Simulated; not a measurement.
A starting guess for GaSb:

```xyz
2
Lattice="0.0000 2.7536 2.7536 2.7536 0.0000 2.7536 2.7536 2.7536 0.0000" Properties=species:S:1:pos:R:3 pbc="T T T"
Sb     0.0000     0.0000     0.0000
Ga     2.7536     2.7536     2.7536
```

What pressure does DFT-r²SCAN with PAW potentials find here?

10.9 GPa.

Cell and atoms are relaxed under the start's symmetry. What changes?

The volume grows by 13.6 % and the energy changes by -86 meV/atom; space group Fm-3m. Structure at the end of this first relaxation, on a coarse k-mesh:
```xyz
2
Lattice="0.0000 2.8727 2.8727 2.8727 0.0000 2.8727 2.8727 2.8727 0.0000" Properties=species:S:1:pos:R:3 pbc="T T T"
Sb     0.0000     0.0000     0.0000
Ga     2.8727     2.8727     2.8727
```

The start of the workflow was typed in or built on a structure type; neither database checked (COD, Materials Project) lists it. It is not the phase usual at ambient conditions (space group No. 216). Symmetry was held in the r²SCAN relaxation; whether a distortion lowers the energy is not shown. Scalar-relativistic: spin–orbit coupling is off unless named, which matters more the heavier the elements.

Potentials: the later of the program's two PAW sets.
